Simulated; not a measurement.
HfSiO$_{4}$ (zircon type, space group I4_1/amd)

```
CELL_PARAMETERS angstrom
     -3.32276     3.32276     3.00706
      3.32276    -3.32276     3.00706
      3.32276     3.32276    -3.00706
ATOMIC_POSITIONS crystal
  O  0.13473 0.31892 0.81581
  O  0.61527 0.93108 0.68419
  O  0.24689 0.93108 0.31581
  O  0.50311 0.31892 0.18419
  O  0.68108 0.86527 0.18419
  O  0.06892 0.75311 0.68419
  O  0.06892 0.38473 0.31581
  O  0.68108 0.49689 0.81581
  Si 0.50000 0.50000 0.00000
  Si 0.25000 0.75000 0.50000
  Hf 0.75000 0.25000 0.50000
  Hf 0.00000 0.00000 0.00000
```

Equation-of-state scan: isotropic scaling of the cell above, V₀ being its volume. The atoms relax within the cell's symmetry.

Computed with PBE (plane waves to 420 eV, PAW, scalar-relativistic). k mesh 6×6×6 (Γ-centred), Fermi-Dirac smearing 0.05 eV. E stands for the smeared free energy. Compression counts positive. With the shape held, the modulus is that of even scaling; a crystal free to change shape is softer. HfSiO4 is run without spin polarisation. HfSiO4 was relaxed with its symmetry unable to fall. Relaxed HfSiO4 has the space group of a phase filed in the COD or a table of measured cells, and wasn't matched to it further. Spin-orbit coupling is left out, though Hf is heavy. The zero of ΔE is the relaxed starting cell.

The scan covers V/V₀ from 0.900 to 1.100 in 11 points.

Problem. What is the fitted pressure derivative B₀′?

Solution. 4.5.

Problem. What bulk modulus at fixed cell shape B₀ follows from a third-order Birch-Murnaghan fit?

Solution. 215 GPa.

(Under strain, the slope of the energy per volume gives the stress and its curvature an elastic modulus.)
